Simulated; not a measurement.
ScF3 (ReO3 type, space group No. 221) at seven volumes, plane-wave PAW PBE, scaled uniformly. One row is withheld.

| V (Å³/atom) | P (GPa) | gap on the k-mesh (eV) |
|---|---|---|
| 15.257 | 10.42 | 6.67 |
| 15.760 | ? | ? |
| 16.263 | 2.93 | 6.34 |
| 16.766 | 0.01 | 6.17 |
| 17.269 | -2.47 | 6.01 |
| 17.772 | -4.58 | 5.85 |
| 18.275 | -6.38 | 5.70 |

Problem. Fit the shown pressures and predict the withheld one.

Solution. P = (3/2)B₀(x^(7/2) − x^(5/2))[1 + (3/4)(B′ − 4)(x − 1)] with x = (V₀/V)^(2/3). Least squares on the six rows gives V₀ = 16.768 Å³/atom, B₀ = 89.6 GPa, B′ = 4.41. At V = 15.760, x = 1.0422 and P = 6.37 GPa. The run itself gave 6.37 GPa.

Problem. Do the same for the gap.

Solution. A parabola in y = ln(V/V₀) gives E_g = 6.17 + (-5.4)y + (-1)y² eV; at y = -0.0620 that is 6.50 eV. The run gave 6.50 eV.

Space group Pm-3m (ReO3 type). The workflow started from an entry of the Crystallography Open Database (COD, 300 K), which files this formula under 4 space groups. Its standing as an ambient phase is unchecked. The cell was relaxed with PBE under the symmetry of its start; its stability against distortions is not shown here. No spin polarisation was allowed.

Potentials: the later of the program's two PAW sets.
